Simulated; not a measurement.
hypothetical Ag (diamond)

```xyz
2
Lattice="0.0000 3.0191 3.0191 3.0191 0.0000 3.0191 3.0191 3.0191 0.0000" Properties=species:S:1:pos:R:3 pbc="T T T"
Ag     4.5287     4.5287     4.5287
Ag     3.0191     3.0191     3.0191
```

All values below come from PBEsol (plane waves to 420 eV, PAW, scalar-relativistic). Harmonic phonons by density-functional perturbation theory on a 14×14×14 k mesh, in cm⁻¹ and rounded to 5; i marks imaginary ones, q is in fractions of the reciprocal vectors of the cell shown, and the three acoustic modes at Γ are left out. The program warned that its band solver left a few bands short of their tolerance. Ag was placed on the diamond prototype; in this space group it isn't among the measured cells at hand, so it is a hypothetical phase, unless it forms under other conditions; the measured ambient cells at hand have space group No. 225. Ag was relaxed with its symmetry unable to fall.

Q: Is the structure dynamically stable at Γ, L = (0.5, 0.0, 0.0), X = (0.5, 0.5, 0.0)?

A: Unstable at this level: the lowest mode is 55i cm⁻¹ at X = (0.5, 0.5, 0.0).

Q: Predict the phonon wavenumbers at Γ, L = (0.5, 0.0, 0.0), X = (0.5, 0.5, 0.0).

A: 
```json
[
 {"q": "Γ", "wavenumbers (cm⁻¹)": "165 (×3)"},
 {"q": "L = (0.5, 0.0, 0.0)", "wavenumbers (cm⁻¹)": "40i (×2), 60, 150, 170 (×2)"},
 {"q": "X = (0.5, 0.5, 0.0)", "wavenumbers (cm⁻¹)": "55i (×2), 115 (×2), 170 (×2)"}
]
```
